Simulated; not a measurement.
Geometry optimisation: input, command and trajectory.

```yaml
crystal:
  lattice:
    - [0.0, 2.4157109202, 2.4157109202]
    - [2.4157109202, 0.0, 2.4157109202]
    - [2.4157109202, 2.4157109202, 0.0]
  atoms:
    - { symbol: Rh, position: [0.0, 0.0, 0.0] }
    - { symbol: "N", position: [0.25, 0.25, 0.25] }
    - { symbol: "N", position: [0.75, 0.75, 0.75] }
basis:
  ecutwfc: 420
kpoints:
  mp_grid: { grid: [6, 6, 6] }
hamiltonian:
  xc: pbe
scf:
  occupations: { method: gaussian, width: 0.1 }
  lower_state_search: "off"
output:
  forces: true
  stress: true
  eigenvalues: true
relax:
  adjacent_minimum: "off"
  f_tol: 0.04
  max_steps: 70
  cell: { stress_tol: 0.4 }
```

```bash
dft run input.yaml --threads 1 --pin off --max-ram 2560MiB --backend cpu --events-out ev --progress --plain --runs-dir out
```

Computed with DFT PBE, scalar-relativistic, plane waves, PAW.

Of 4 frames 4 are shown, positions in Å and forces in eV/Å; the SCF threshold varies from step to step. Steps run on the plane waves of an earlier cell, with a Pulay correction in the pressure. The basis is chosen afresh for the last frame, the zero of the energies, and at times for earlier ones too; energy and pressure step there, also at an unchanged geometry.

```xyz
3
Lattice="0.0000 2.4157 2.4157 2.4157 0.0000 2.4157 2.4157 2.4157 0.0000" Properties=species:S:1:pos:R:3:forces:R:3 pbc="T T T" step=1 free_energy_over_end_meV_per_atom=2.94 pressure_GPa=5.44
Rh    0.0000    0.0000    0.0000    0.0000    0.0000    0.0000
N     1.2079    1.2079    1.2079    0.0000    0.0000    0.0000
N     3.6236    3.6236    3.6236    0.0000    0.0000    0.0000
3
Lattice="0.0000 2.4280 2.4280 2.4280 0.0000 2.4280 2.4280 2.4280 0.0000" Properties=species:S:1:pos:R:3:forces:R:3 pbc="T T T" step=2 free_energy_over_end_meV_per_atom=0.70 pressure_GPa=0.97
Rh    0.0000    0.0000    0.0000    0.0000    0.0000    0.0000
N     1.2140    1.2140    1.2140    0.0000    0.0000    0.0000
N     3.6421    3.6421    3.6421    0.0000    0.0000    0.0000
3
Lattice="0.0000 2.4308 2.4308 2.4308 0.0000 2.4308 2.4308 2.4308 0.0000" Properties=species:S:1:pos:R:3:forces:R:3 pbc="T T T" step=3 free_energy_over_end_meV_per_atom=0.73 pressure_GPa=0.03
Rh    0.0000    0.0000    0.0000    0.0000    0.0000    0.0000
N     1.2154    1.2154    1.2154    0.0000    0.0000    0.0000
N     3.6461    3.6461    3.6461    0.0000    0.0000    0.0000
3
Lattice="0.0000 2.4308 2.4308 2.4308 0.0000 2.4308 2.4308 2.4308 0.0000" Properties=species:S:1:pos:R:3:forces:R:3 pbc="T T T" step=4 free_energy_over_end_meV_per_atom=0.00 pressure_GPa=0.14
Rh    0.0000    0.0000    0.0000    0.0000    0.0000    0.0000
N     1.2154    1.2154    1.2154    0.0000    0.0000    0.0000
N     3.6461    3.6461    3.6461    0.0000    0.0000    0.0000
```

The start puts this composition into another compound's structure type, which needn't suit it. At the end the space group is Fm-3m (tolerance 0.05 Å).

It took 3 s on 1 thread of Intel(R) Xeon(R) 6975P-C (Granite Rapids), with other jobs on the host, peak memory 0.31 GiB.

The k mesh is coarse. Spin polarisation was left out, and a magnetic state may lie lower.